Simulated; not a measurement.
**Two inputs for RuSe₂**

Cell: a computed structure from the Materials Project (it need not be an observed phase), taken as it stands.

Space group Pa-3 (No. 205); a = 5.9716 Å.

| site | Wyckoff | site symmetry | x | y | z |
| --- | --- | --- | --- | --- | --- |
| Ru | 4a | .-3. | 0.0000 | 0.5000 | 0.5000 |
| Se | 8c | .3. | 0.3806 | 0.1194 | 0.8806 |

One atom of each set is listed.

Reference run. All values are calculated (DFT, PBE, plane waves and PAW, scalar-relativistic, collinear spin, 420 eV cutoff, Γ-centred 5×5×5 k-points, Fermi–Dirac smearing 0.02 eV), not measured. Start moments as typed (μB): 2 on each Ru, none on the rest.

**Question.** The input is changed as follows: `hamiltonian.dispersion`: not typed → d3bj; `scf.mixing.algorithm`: not typed → msr1; `scf.mixing.beta`: not typed → 0.2; `scf.mixing.ndim`: not typed → 8; `hamiltonian.xc`: pbe → pbesol. What happens to V_zz (10²¹ V/m²) and η?

**Answer.** 

| site | V_zz reference | η reference | V_zz changed | η changed |
| --- | --- | --- | --- | --- |
| Ru | -5.76 | 0.00 | -5.79 | 0.00 |
| Se | 26.2 | 0.00 | 25.6 | 0.00 |

The largest change of V_zz is on Se, from 26.2 to 25.6. In per cent, |V_zz| changes by +1 on Ru, -2 on Se (all sites that start above 0.5). SCF iterations: 11 and 11.

On the reference run: Without spin–orbit coupling (the program notes it for Ru) the gradients can shift by some per cent, and by up to a factor of two, as the program warns. With these PAW files V_zz is typically within 2 to 3 % of all-electron values, but misses above 10 % occur on Ru. With a gap of 0.4 eV on this mesh, the gradients can still move by some per cent as the k-mesh gets denser. The start moments die out, and the run ends without spin.

Cost: of two timed runs behind this (inputs of 12 atoms), the shorter took 61 s of wall time and the longer 62 s, on one thread of Arm Neoverse V1. Launch command: `dft run input.yaml --threads 1 --pin off --max-ram 3072MiB --backend cpu --events-out ev --progress --plain --runs-dir out`. The hosts were shared, so the times are rough. The program was a development build.
